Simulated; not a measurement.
A geometry of ZnAu away from equilibrium: the start of the relaxation of a generated trial cell of ZnAu. Method: PBE (plane waves to 420 eV, PAW, scalar-relativistic). Γ-centred k-mesh 6×9×6 on the run's cell (coarser than for final values), Fermi–Dirac smearing 0.05 eV.

```xyz
8
Lattice="5.5469 0.0000 0.0000 0.0000 3.6607 0.0000 0.0000 0.0000 6.1574" Properties=species:S:1:pos:R:3 pbc="T T T"
Zn     0.0111     0.9152     4.9241
Zn     5.5358     2.7455     1.2333
Zn     2.7624     2.7455     1.8454
Zn     2.7845     0.9152     4.3121
Au     1.1072     0.9152     2.5449
Au     4.4397     2.7455     3.6126
Au     1.6663     2.7455     5.6236
Au     3.8806     0.9152     0.5339
```

Question: Which atoms carry the largest force, and which way does it point?

Answer: 0.85 eV/Å, on Zn1, Zn2, Zn3, Zn4 (atoms numbered as listed); on Zn1 its components are (0.84, 0.00, 0.14).

Question: What is the pressure?

Answer: +20.9 GPa, compression positive.

Question: How far above the relaxed end point is this geometry?

Answer: 0.26 eV/atom; the path ends in Pnma (No. 62).

No spin polarisation in the result.

The run could not lose the symmetry of its start: the end is stationary, and may be a saddle point rather than a minimum.

The end of the path is a generated cell of ZnAu: the first start was made by placing the elements on the sites of a structure type, and the end was not matched to a known phase here, so it may be hypothetical. Known forms of ZnAu include space group No. 221.
